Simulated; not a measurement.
Pt:
```
CELL_PARAMETERS angstrom
      0.00000     1.95896     1.95896
      1.95896     0.00000     1.95896
      1.95896     1.95896     0.00000
ATOMIC_POSITIONS crystal
  Pt 0.00000 0.00000 0.00000
```

Relaxed with PBEsol. Special points in fractions of this cell's reciprocal vectors: Γ (0.000, 0.000, 0.000); X (0.500, 0.000, 0.500); U (0.625, 0.250, 0.625); K (0.375, 0.375, 0.750); L (0.500, 0.500, 0.500); W (0.500, 0.250, 0.750).

### Question
List the band energies nearest the Fermi level at these points for PBEsol in a plane-wave PAW code.

### Answer
In eV from the Fermi level; about four levels below and three above (degenerate sets whole), none deeper than 8.9 eV; … stands for higher levels left out; points with the same levels are listed once.

```json
[
 {"k": "Γ", "below": "-3.84 -3.84 -3.84 -1.65 -1.65", "above": "…"},
 {"k": "X", "below": "-7.16 -6.70", "above": "0.02 0.49 0.49"},
 {"k": "U", "below": "-5.54 -2.91 -1.33 -0.18", "above": "5.69 …"},
 {"k": "L", "below": "-7.42 -3.90 -3.90 -0.57", "above": "0.04 0.04 …"},
 {"k": "W", "below": "-5.73 -4.62 -4.62 -2.03", "above": "0.50 7.08 …"}
]
```

Space group Fm-3m (fcc (Cu type)). Symmetry was held in the PBEsol relaxation. No spin polarisation was allowed. Spin–orbit coupling is left out wherever it is not named.

Potentials: the earlier of the program's two PAW sets. The files were generated under PBE; for other functionals the program regenerates the frozen cores, and for LDA and PBEsol the local potential too.
